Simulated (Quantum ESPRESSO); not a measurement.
**SrO (Fm-3m) under strain**

```yaml
crystal:
  lattice:
    - [0.00000, 2.58379, 2.58379]
    - [2.58379, 0.00000, 2.58379]
    - [2.58379, 2.58379, 0.00000]
  atoms:
    - { symbol: Sr, position: [0.50000, 0.50000, 0.50000] }
    - { symbol: O, position: [0.00000, 0.00000, 0.00000] }
```
The cell was made here from a computed Materials Project entry: atoms relaxed in the unchanged cell (PBE without dispersion, pw.x of a modified build of Quantum ESPRESSO, symmetry kept). The parent is SrO in Fm-3m. Stability against distortions was not tested.

The last row's change in full: strained by +2 % along the cube axis and by -1 % across it, atoms relaxed (PBE, pw.x of Quantum ESPRESSO); the other rows go along the same path.

Method: field gradients by a PBE PAW density (pw.x of Quantum ESPRESSO, JTH datasets) with the all-electron reconstruction of Petrilli and co-workers, 22.5 Ha, k-mesh 8×8×8 through Γ. Values are those of the named site's first atom. Cores are frozen. Against all-electron runs on small test molecules, this scheme's |Vzz| missed by −2 to +6 % on O. Sr had no test against all-electron runs.

```json
[
 {"axial strain (%)": "-2", "Vzz Sr (a.u.)": "-0.315", "Vzz O (a.u.)": "-0.106"},
 {"axial strain (%)": "-1", "Vzz Sr (a.u.)": "-0.155", "Vzz O (a.u.)": "-0.052"},
 {"axial strain (%)": "0", "Vzz Sr (a.u.)": "0.000", "Vzz O (a.u.)": "0.000"},
 {"axial strain (%)": "+1", "Vzz Sr (a.u.)": "0.150", "Vzz O (a.u.)": "0.051"},
 {"axial strain (%)": "+2", "Vzz Sr (a.u.)": "0.296", "Vzz O (a.u.)": "0.100"}
]
```

As single numbers, gradients under 0.02 a.u. lie near what cutoff and mesh leave (some 0.003 a.u. in our sweeps); these rows share cutoff and mesh counts, so their differences are steadier.
